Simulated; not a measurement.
## CdTeSe4 and its competing phases

These are results of DFT PBE, scalar-relativistic, plane waves, PAW, not measurements. Settings: cutoff 420 eV, Γ-centred meshes spaced at most about 0.3 Å⁻¹, and about 0.25 Å⁻¹ or finer for metals (2π included), Gaussian smearing. No spin polarisation.

Formation energies are uncorrected and refer to the elements' standard structures at the same level.

All energies are static (0 K, no zero-point motion). No dispersion correction is applied, so the spacing and binding between layers, chains or molecules are poorly described (TeSe2 C2). These runs have no spin–orbit coupling, which can matter for Te. The reference forms of Se and Te are held partly by dispersion forces, which this level lacks.

The competitors are the elements and 8 reference phases of this chemical system (from databases or known types: Cd2TeSe, Cd4Te3Se, Cd4TeSe3, CdSe, CdSe2, CdTe, TeSe, TeSe2), relaxed at the same level; other known phases may be missing.

The candidate was reached from: HoInPt4 type (F-43m).

```cif
data_structure
_symmetry_space_group_name_H-M 'F-43m'
_symmetry_Int_Tables_number 216
_cell_length_a 8.2646
_cell_length_b 8.2646
_cell_length_c 8.2646
_cell_angle_alpha 90.000
_cell_angle_beta 90.000
_cell_angle_gamma 90.000
_cell_volume 564.50
loop_
_atom_site_label
_atom_site_type_symbol
_atom_site_symmetry_multiplicity
_atom_site_Wyckoff_symbol
_atom_site_fract_x
_atom_site_fract_y
_atom_site_fract_z
_atom_site_occupancy
Cd1 Cd 4 c 0.25000 0.25000 0.25000 1
Te1 Te 4 a 0.00000 0.00000 0.00000 1
Se1 Se 16 e 0.12265 0.37735 0.87735 1
```

The lowest competing mixture at this composition:

```csv
phase,space group,source,share of atoms,ΔE_f (eV/atom)
Se,-,element,0.1667,0.000
CdSe,F-43m (No. 216),Materials Project,0.3333,-0.633
TeSe2,C2 (No. 5),Materials Project,0.5000,-0.010
```

Q: What are the hull's energy here, the candidate's formation energy and its margin?

A: The hull lies at -0.216 eV/atom, the weighted sum of the last column. The candidate has 0.555 eV/atom, which is 0.77 eV/atom above it. The candidate matches no cell in the subsets of the Crystallography Open Database and the Materials Project at hand. The margin is far too high for a likely synthesis.
